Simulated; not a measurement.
Starting cell, ZrS2 (CdI2 type):

```
CELL_PARAMETERS angstrom
      3.63510     0.00000     0.00000
     -1.81755     3.14809     0.00000
      0.00000     0.00000     5.71982
ATOMIC_POSITIONS crystal
  Zr 0.00000 0.00000 0.00000
  S  0.33333 0.66667 0.25534
  S  0.66667 0.33333 0.74466
```

Scan: atom 1 (Zr, nearest neighbour S at 2.557 Å; its periodic images, 3.6 Å or more away, move with it) is displaced along Cartesian [110], direction (0.707, 0.707, 0.000) in Cartesian axes, by s. The other atoms stay.

Level of theory: PBE-D3(BJ) (plane waves to 420 eV, PAW, scalar-relativistic). k mesh 8×8×5 (Γ-centred), Fermi-Dirac smearing 0.05 eV. Energies are smeared free energies. F⊥ is the part of the force across the line. The PAW data are the program's earlier set. ZrS2 is run without spin polarisation. ZrS2 was relaxed with its symmetry unable to fall. ΔE is measured from the undisplaced structure.

Estimate the ΔE (meV/cell) and |F⊥| (eV/Å) for s (Å) = -0.260, -0.052, 0.052, 0.104, 0.208, 0.260.


```tsv
s (Å)	ΔE (meV/cell)	|F⊥| (eV/Å)
-0.260	152.2	0.189
-0.052	4.6	0.002
0.052	4.6	0.002
0.104	19.2	0.013
0.208	89.3	0.099
0.260	152.2	0.189
```

(For displaced atoms, the force is minus the slope of the energy, and its curvature is a force constant, which sets phonon frequencies.)
